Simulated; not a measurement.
ReC:
```
CELL_PARAMETERS angstrom
      2.85564     0.00000     0.00000
     -1.42782     2.47306     0.00000
      0.00000     0.00000     2.79472
ATOMIC_POSITIONS crystal
  Re 0.00000 0.00000 0.00000
  C  0.66667 0.33333 0.50000
```

Relaxed with PBEsol. Special points in fractions of this cell's reciprocal vectors: Γ (0.000, 0.000, 0.000); M (0.500, 0.000, 0.000); K (0.333, 0.333, 0.000); A (0.000, 0.000, 0.500); L (0.500, 0.000, 0.500); H (0.333, 0.333, 0.500).

### Question
List the band energies nearest the Fermi level at these points for the unnamed program at the PBEsol level (PAW).

### Answer
In eV from the Fermi level; about four levels below and three above (degenerate sets whole), none deeper than 8.9 eV; … stands for higher levels left out; points with the same levels are listed once.

| k | below | above |
|---|---|---|
| Γ | -6.55 -5.35 -5.35 -1.55 | 0.70 0.70 … |
| M | -5.73 -5.69 -2.17 -0.14 | 2.17 2.66 … |
| K | -5.49 -1.76 -1.03 -0.06 | 1.11 … |
| A | -4.08 -4.08 -2.83 -2.83 | 1.38 … |
| L | -8.48 -6.37 -6.06 -1.56 | 1.98 2.67 4.80 |
| H | -7.40 -3.47 -2.74 | 1.92 4.32 5.42 |

Space group P-6m2. A made-up cell: these elements were put on the sites of a structure type; the Crystallography Open Database copy checked does not list it. Whether it is the stable phase at ambient conditions was not checked. The cell was relaxed with PBEsol under the symmetry of its start; of distortions, only those at the zone centre were tested. The run is not spin-polarised. Scalar-relativistic: spin–orbit coupling is off unless named, which matters more the heavier the elements.

Potentials: the earlier of the program's two PAW sets. The files were generated under PBE; for other functionals the program regenerates the frozen cores, and for LDA and PBEsol the local potential too.
